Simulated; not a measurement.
**Question.** Name crystals whose computed values (plane-wave PAW PBEsol) fall in these windows: B₀ by P(V) fit (GPa) 130 to 160; highest Γ mode, no LO–TO term (cm⁻¹) 120 to 140.

**Answer.** 

```
crystal         B₀ by P(V) fit (GPa)  highest Γ mode, no LO–TO term (cm⁻¹)
--------------  --------------------  ------------------------------------
CdO, CsCl type                   151                                   128
```
Others may fit too.

Typed or built starts, not in the databases checked: CdO, CsCl type. Not the usual ambient phase: CdO, CsCl type. Unstable at this level: CdO, CsCl type. The cell was relaxed under the symmetry of its start. Spin–orbit coupling is left out wherever it is not named.

Potentials: the earlier of the program's two PAW sets. The files were generated under PBE; for other functionals the program regenerates the frozen cores, and for LDA and PBEsol the local potential too.
